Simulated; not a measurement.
V₂O₃ (corundum)

```xyz
10
Lattice="2.4877 1.4363 4.6709 -2.4877 1.4363 4.6709 0.0000 -2.8725 4.6709" Properties=species:S:1:pos:R:3 pbc="T T T"
V      0.0000     0.0000    11.8752
V      0.0000     0.0000     9.1440
V      0.0000     0.0000     2.1376
V      0.0000     0.0000     4.8688
O     -0.9372    -1.4363     5.8387
O      1.7124    -0.0935     5.8387
O     -0.7753     1.5298     5.8387
O      0.9372     1.4363     8.1741
O     -1.7124     0.0935     8.1741
O      0.7753    -1.5298     8.1741
```

The slice is a (1 -1 0 2) plane (indices of the conventional cell) through the point (0.250, 0.938, 0.562) (fractional), spanned by u = [1 0 -1] and v = [010] in vectors of this cell: u (4.98 Å) and v (5.48 Å, at 90° to u). It covers one period; positions are fractions (u, v).

All values below come from r2SCAN (plane waves to 500 eV, PAW, scalar-relativistic). k mesh 11×11×11. Near the nuclei the fields are pseudised (PAW); where an atom keeps semicore shells as valence, they peak there. At this level the bands of V2O3 touch or barely overlap. Relaxed V2O3 ends ferromagnetic. The PAW data are the program's earlier set. V2O3 is run spin-polarised and with no Hubbard U. V2O3 was relaxed with its symmetry unable to fall. Other magnetic orders were not checked, so this need not be the ground state.

Three fields on this plane, each scaled to ten steps between its own extremes (0 low, 9 high; the total valence density on a logarithmic scale, the potential cut 8 eV below its top; x marks points blanked near nuclei; v = 0 in the bottom row):

Map A
```
|xxxxx67888876420000000000xxxx|
|xxxxx788887753000xxxxx000xxxx|
|xxxx688888764100xxxxxxx000xxx|
|xxx7889988764000xxxxxxx0002xx|
|6788999988764000xxxxxxx000356|
|8899999998764000xxxxxxx000467|
|9999999999874100xxxxxxx001478|
|99999999998753000xxxxx0002578|
|9999999999986410000x000014689|
|99999999999876410000000035789|
|99999999999887542000000245789|
|9988888899998876433210xxxx478|
|88766677888888776553xxxxxxxx7|
|66544445678888877764xxxxxxxx5|
|4421001245778888876xxxxxxxxxx|
|2100000013567888876xxxxxxxxxx|
|0000000000357788887xxxxxxxxxx|
|000xxxx0001467888876xxxxxxxx0|
|00xxxxxx000357888887xxxxxxxx0|
|0xxxxxxxx0025788899875xxxx210|
|0xxxxxxxx00257889999887765420|
|0xxxxxxxx00257899999999887520|
|00xxxxxx000367899999999987630|
|00xxxxxx001468999999999998641|
|0000xx00003578999999999998753|
|20000000025689999999999999864|
|31000001356789999999999999764|
|xxx122345678899988888889986xx|
|xxxx3456678888887766677876xxx|
|xxxxx56778888877654445666xxxx|
|xxxxx57788888765310001344xxxx|
|xxxxx57888887642000000022xxxx|
```

Map B
```
|xxxxx00000000112333222110xxxx|
|xxxxx000000011246xxxxx210xxxx|
|xxxx000000001236xxxxxxx210xxx|
|xxx0000000001248xxxxxxx3110xx|
|0000000000001237xxxxxxx621000|
|0000000000000135xxxxxxx621000|
|0000000000000124xxxxxxx321000|
|00000000000001137xxxxx2211000|
|0000000000000012589x200100000|
|00000000000000113443100000000|
|00000000000000011221000000000|
|0000000000000000110000xxxx000|
|00000000000000000000xxxxxxxx0|
|00000000000000000000xxxxxxxx0|
|0001111100000000000xxxxxxxxxx|
|0111111111000000000xxxxxxxxxx|
|0112233322100000000xxxxxxxxxx|
|112xxxx6532100000000xxxxxxxx0|
|12xxxxxx853100000000xxxxxxxx1|
|2xxxxxxxx5311000000000xxxx001|
|3xxxxxxxx53100000000000000001|
|3xxxxxxxx42100000000000000012|
|35xxxxxx631100000000000000011|
|12xxxxxx521000000000000000001|
|1101xx96321000000000000000000|
|00012443210000000000000000000|
|00001222110000000000000000000|
|xxx000110000000000000000000xx|
|xxxx0000000000000000000000xxx|
|xxxxx00000000000000000000xxxx|
|xxxxx00000000000011111000xxxx|
|xxxxx00000000011111111100xxxx|
```

Map C
```
|xxxxx85100000001123321127xxxx|
|xxxxx851000000124xxxxx214xxxx|
|xxxx973100000124xxxxxxx126xxx|
|xxx9852000000125xxxxxxx2138xx|
|9987520000000024xxxxxxx411478|
|6654200000000013xxxxxxx410135|
|2221000000000002xxxxxxx200011|
|00000000000000025xxxxx2100000|
|0000000011110001356x210011100|
|00000012233211001221111344421|
|10000013344321000111136898864|
|4100001344432100001368xxxx997|
|63000012344321000136xxxxxxxx9|
|73100001222210000258xxxxxxxx9|
|8300000011110000026xxxxxxxxxx|
|6200000000000000037xxxxxxxxxx|
|4112332211000000037xxxxxxxxxx|
|213xxxx5321000000369xxxxxxxx7|
|12xxxxxx631000000258xxxxxxxx4|
|1xxxxxxxx3100000013689xxxx962|
|2xxxxxxxx31000000014688998621|
|2xxxxxxxx20000000001356654210|
|13xxxxxx410000000000012221000|
|01xxxxxx310000000000000000000|
|0012xx64200011111000000000011|
|32111222100122332100000001344|
|97521110001123443210000125789|
|xxx742100012344432100002589xx|
|xxxx8420000133433210001479xxx|
|xxxxx73100012222110000259xxxx|
|xxxxx84100001111000000159xxxx|
|xxxxx85100000000000000149xxxx|
```

**Question.** Assign the maps to these fields: electron localisation function (ELF); spin density, up minus down; electrostatic potential energy of an electron, from the cell's mean.

**Answer.** A is the electrostatic potential energy of an electron, from the cell's mean; B is the spin density, up minus down; C is the electron localisation function (ELF).
